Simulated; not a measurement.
**Is this CoSi₄Ru₃ stable against decomposition?**

The calculation used DFT PBE, scalar-relativistic, plane waves, PAW. All cells share a 420 eV cutoff and Γ-centred k meshes spaced at most about 0.3 Å⁻¹ (about 0.25 or finer for metals, 2π included). Spin is collinear in cells that carry moments; the others ran without spin or lost their moments.

The zero of energy is the elements' standard structures at the same level; no fitted shifts are applied.

All energies are static (0 K, no zero-point motion). Another magnetic order may lie lower.

The competitors are the elements and 10 reference phases of this chemical system (from databases or known types, among them Co2Si, Co3Si, CoRu, CoSi, CoSi2, CoSi3, Si2Ru, Si3Ru2), relaxed at the same level; other known phases may be missing.

The candidate was reached from: Ru/Co ordered on a cell of SiRu.

```cif
data_structure
_symmetry_space_group_name_H-M 'P4/mmm'
_symmetry_Int_Tables_number 123
_cell_length_a 5.7952
_cell_length_b 5.7952
_cell_length_c 2.9241
_cell_angle_alpha 90.000
_cell_angle_beta 90.000
_cell_angle_gamma 90.000
_cell_volume 98.20
loop_
_atom_site_label
_atom_site_type_symbol
_atom_site_symmetry_multiplicity
_atom_site_Wyckoff_symbol
_atom_site_fract_x
_atom_site_fract_y
_atom_site_fract_z
_atom_site_occupancy
Si1 Si 4 k 0.74464 0.74464 0.50000 1
Co1 Co 1 c 0.50000 0.50000 0.00000 1
Ru1 Ru 1 a 0.00000 0.00000 0.00000 1
Ru2 Ru 2 f 0.00000 0.50000 0.00000 1
```

Question: Where does it stand against these competitors?

Answer: Not stable. Its formation energy is -0.533 eV/atom. The lowest competing mixture at this composition is this:

```csv
phase,space group,source,share of atoms,ΔE_f (eV/atom)
CoSi,P2_13 (No. 198),Materials Project,0.2500,-0.606
SiRu,P2_13 (No. 198),Materials Project,0.7500,-0.633
```

The mixture lies at -0.626 eV/atom, and the candidate lies 93 meV/atom above it. The candidate matches no cell in the subsets of the Crystallography Open Database and the Materials Project at hand. It is metastable at best. Whether it is a true minimum wasn't tested by phonons. It carries parallel moments up to 0.6 μB.
